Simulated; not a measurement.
TaP:
Space group I4₁md (No. 109); a = 3.2909 Å, b = 3.2909 Å, c = 11.2043 Å, α = 90.00°, β = 90.00°, γ = 90.00°

```tsv
atom	site	symmetry	x	y	z
Ta	4a	2mm.	0.0000	0.0000	0.9993
P	4a	2mm.	0.0000	0.0000	0.4167
```
(The calculation used a cell of 4 atoms; values per cell refer to that cell.)

Relaxed at zero pressure with DFT-LDA with PAW potentials.

### Question
The volume is lowered by 6 % and shape and atoms relax at that volume. What pressure results, and how do the axes share the change?

### Answer
15.8 GPa; a -1.7 %, b -1.7 %, c -2.8 %; the energy rises by 43 meV/atom.

### Question
Give the new structure.

### Answer

Space group I4₁md (No. 109); a = 3.236 Å, b = 3.236 Å, c = 10.894 Å, α = 90.00°, β = 90.00°, γ = 90.00°

| atom | site | symmetry | x | y | z |
|---|---|---|---|---|---|
| Ta | 4a | 2mm. | 0.0000 | 0.0000 | 0.9989 |
| P | 4a | 2mm. | 0.0000 | 0.0000 | 0.4171 |

The phase is kept; no other phase was compared at this pressure.

Space group I4_1md. The workflow started from a Materials Project entry (that database holds measured and hypothetical structures alike); the Crystallography Open Database copy checked does not list it. COD files the formula under space group No. 141, so this cell is another polymorph or a model. Whether it is the stable phase at ambient conditions was not checked. Symmetry was held in the LDA relaxation; of distortions, only those at the zone centre were tested. The run is not spin-polarised. Scalar-relativistic: spin–orbit coupling is off unless named, which matters more the heavier the elements.

Potentials: the later of the program's two PAW sets.
